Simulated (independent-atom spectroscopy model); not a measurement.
Calculated for a thin film: kinematic factor at the mean atomic weight, Rutherford cross section in the laboratory frame with L'Ecuyer screening, area = atoms × cross section. Energy loss, isotope splitting and nuclear resonances are left out, resolution is ideal, and atoms about as light as the ion give no peak. Conditions: 0.1 MeV ¹H ions, scattering angle 170°.

Problem. Which composition gives this spectrum?

```tsv
energy (keV)	relative intensity
94.4	36.8
95.7	100.0
```

In this model the signal per atom, relative to the largest, is 0.613 for the peak at 94.4, 1.00 for the peak at 95.7.

A. Zr₅Ga₃
B. Zr₅Ga₄
C. ZrGa
D. Zr₃Ga

Solution. A. Assignments: 94.4 Ga, 95.7 Zr. Intensity over signal per atom gives Ga 36.8/0.613 ≈ 60, Zr 100.0/1.00 ≈ 100, in the ratio 3 : 5.
